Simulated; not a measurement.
MoS2 in space group P6_3/mmc (No. 194; Mo on 2b, S on 4f) at seven volumes, PBE+D3(BJ) in a plane-wave PAW code, shape and atoms relaxed at each. One row is withheld.

```tsv
V (Å³/atom)	P (GPa)	gap on the k-mesh (eV)
15.863	?	?
16.386	3.40	0.53
16.909	1.42	0.69
17.432	-0.01	0.84
17.955	-1.03	0.98
18.478	-1.67	1.11
19.001	-2.01	1.24
```

**Question.** Fit the shown pressures and predict the withheld one.

**Answer.** P = (3/2)B₀(x^(7/2) − x^(5/2))[1 + (3/4)(B′ − 4)(x − 1)] with x = (V₀/V)^(2/3). Least squares on the six rows gives V₀ = 17.421 Å³/atom, B₀ = 40.1 GPa, B′ = 11.30. At V = 15.863, x = 1.0644 and P = 6.13 GPa. The run itself gave 5.99 GPa.

**Question.** Do the same for the gap.

**Answer.** A parabola in y = ln(V/V₀) gives E_g = 0.84 + (4.8)y + (-2)y² eV; at y = -0.0937 the unrounded coefficients give 0.36 eV. The run gave 0.37 eV.

The first step of the workflow began from a Materials Project structure, measured or hypothetical. Its sites differ from those of the usual phase in this space group: another stacking or structure type. The cell was relaxed with PBE+D3(BJ) under the symmetry of its start; whether a distortion lowers the energy is not shown. No spin polarisation was allowed. Spin–orbit coupling is left out wherever it is not named.

Potentials: the later of the program's two PAW sets.
